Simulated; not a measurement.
## Nb3Au (A15, Cr3Si type), energy against volume

Nb₃Au (A15, Cr3Si type)

```xyz
8
Lattice="5.2355 0.0000 0.0000 0.0000 5.2355 0.0000 0.0000 0.0000 5.2355" Properties=species:S:1:pos:R:3 pbc="T T T"
Nb     2.6178     1.3089     0.0000
Nb     2.6178     3.9266     0.0000
Nb     1.3089     0.0000     2.6178
Nb     3.9266     0.0000     2.6178
Nb     0.0000     2.6178     1.3089
Nb     0.0000     2.6178     3.9266
Au     2.6178     2.6178     2.6178
Au     0.0000     0.0000     0.0000
```

Equation-of-state scan: isotropic scaling of the cell above, V₀ being its volume. Symmetry pins the atoms to their sites.

Method: PBE (plane waves to 420 eV, PAW, scalar-relativistic). k mesh 9×9×9 (Γ-centred), Fermi-Dirac smearing 0.05 eV. E stands for the smeared free energy. Stress and pressure are positive under compression. Nb3Au is run without spin polarisation. Nb3Au was relaxed with its symmetry unable to fall. Spin-orbit coupling is left out, though Au is heavy. ΔE is measured from the relaxed starting cell.

```json
[
 {"V (Å³/atom)": "15.068", "ΔE (eV/atom)": "0.357", "P (GPa)": "46.6"},
 {"V (Å³/atom)": "15.547", "ΔE (eV/atom)": "0.235", "P (GPa)": "35.8"},
 {"V (Å³/atom)": "16.025", "ΔE (eV/atom)": "0.142", "P (GPa)": "26.4"},
 {"V (Å³/atom)": "16.503", "ΔE (eV/atom)": "0.076", "P (GPa)": "18.3"},
 {"V (Å³/atom)": "16.982", "ΔE (eV/atom)": "0.032", "P (GPa)": "11.3"},
 {"V (Å³/atom)": "17.460", "ΔE (eV/atom)": "0.008", "P (GPa)": "5.2"},
 {"V (Å³/atom)": "17.938", "ΔE (eV/atom)": "0.000", "P (GPa)": "0.0"},
 {"V (Å³/atom)": "18.417", "ΔE (eV/atom)": "0.007", "P (GPa)": "-4.5"},
 {"V (Å³/atom)": "18.895", "ΔE (eV/atom)": "0.026", "P (GPa)": "-8.5"},
 {"V (Å³/atom)": "19.374", "ΔE (eV/atom)": "0.057", "P (GPa)": "-11.8"},
 {"V (Å³/atom)": "19.852", "ΔE (eV/atom)": "0.097", "P (GPa)": "-14.8"},
 {"V (Å³/atom)": "20.330", "ΔE (eV/atom)": "0.145", "P (GPa)": "-17.3"},
 {"V (Å³/atom)": "20.809", "ΔE (eV/atom)": "0.200", "P (GPa)": "-19.5"}
]
```

Key numbers:

The pressure at the smallest volume is 46.6 GPa and the energy cost of the largest compression comes out as 357 meV/atom. The energy cost of the largest expansion is 200 meV/atom. The bulk modulus B₀ (third-order Birch-Murnaghan fit) is 182 GPa and the pressure derivative B₀′ (fit) is 4.4. The equilibrium volume of the fit is 17.94 Å³/atom and the pressure for 5 % compression (fit) is 10.5 GPa.

(A scan under strain: stresses follow from slopes of the energy per volume, elastic moduli from its curvatures.)
